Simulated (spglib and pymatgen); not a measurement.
```cif
data_S15Zn15
_chemical_formula_sum 'Zn15 S15'
_space_group_name_H-M_alt 'R3m :H'
_space_group_IT_number 160
_space_group_name_Hall 'R 3 -2"'
_cell_length_a 3.80718
_cell_length_b 3.80718
_cell_length_c 46.75613
_cell_angle_alpha 90.000
_cell_angle_beta 90.000
_cell_angle_gamma 120.000
loop_
_atom_site_label
_atom_site_type_symbol
_atom_site_symmetry_multiplicity
_atom_site_Wyckoff_symbol
_atom_site_fract_x
_atom_site_fract_y
_atom_site_fract_z
_atom_site_occupancy
Zn1 Zn 3 a 0.00000 0.00000 0.40000 1
Zn2 Zn 3 a 0.00000 0.00000 0.13337 1
Zn3 Zn 3 a 0.00000 0.00000 0.53340 1
Zn4 Zn 3 a 0.00000 0.00000 0.00003 1
Zn5 Zn 3 a 0.00000 0.00000 0.26667 1
S1 S 3 a 0.00000 0.00000 0.95003 1
S2 S 3 a 0.00000 0.00000 0.21677 1
S3 S 3 a 0.00000 0.00000 0.35010 1
S4 S 3 a 0.00000 0.00000 0.48340 1
S5 S 3 a 0.00000 0.00000 0.08337 1
```

Problem. Decompose the zone-centre vibrations into irreducible representations and say which are IR or Raman active.

Solution. Point group 3m, 10 atoms in the primitive cell, 30 modes. Γ = 10A1 + 10E. Acoustic: A1 + E. IR active: 9A1 + 9E. Raman active: 9A1 + 9E. Silent: none. (Labels as in phonopy's character tables, standard setting.)

Coordinates from mp-554405 of the Materials Project (computed, not measured). Analysis: spglib and pymatgen, 0.01 Å.
